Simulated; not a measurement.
Formation energies at 0 K from PBE in a plane-wave PAW code, against the elements in the same set-up, with no fitted corrections:

| phase | ΔH_f (eV/atom) |
|---|---|
| Zr5Ge3, P6_3/mcm (Zr on 6g, Zr on 4d, Ge on 6g) | -0.810 |
| ZrGe, Pnma (Zr on 4c, Ge on 4c) | -0.815 |

Question: Is ZrGe2, Cmcm (Zr on 4c, Ge on 4c, Ge on 4c) stable against these phases and the elements? Estimate its formation energy too.

Answer: Its ΔH_f is -0.609 eV/atom. The lowest competing mixture is 0.67 ZrGe + 0.33 Ge (fractions of atoms) at -0.544 eV/atom, so it lies 66 meV/atom below it and is stable within this set. The full set behind this holds at least three quarters of the ordered compounds of these elements in the selection from the Crystallography Open Database that was checked; others could change the result.

Standing as an ambient phase not checked: ZrGe2, Cmcm (Zr on 4c, Ge on 4c, Ge on 4c); Zr5Ge3, P6_3/mcm (Zr on 6g, Zr on 4d, Ge on 6g); ZrGe, Pnma (Zr on 4c, Ge on 4c). All cells were relaxed under the symmetry of their starts (and spin orders); stability against distortions was not tested throughout. Rows with no word on spin ran without spin polarisation. Scalar-relativistic: spin–orbit coupling is off unless named, which matters more the heavier the elements.

Potentials: the earlier of the program's two PAW sets.

Formation energies count from the lowest solids of the elements computed at the same level, not from gases.
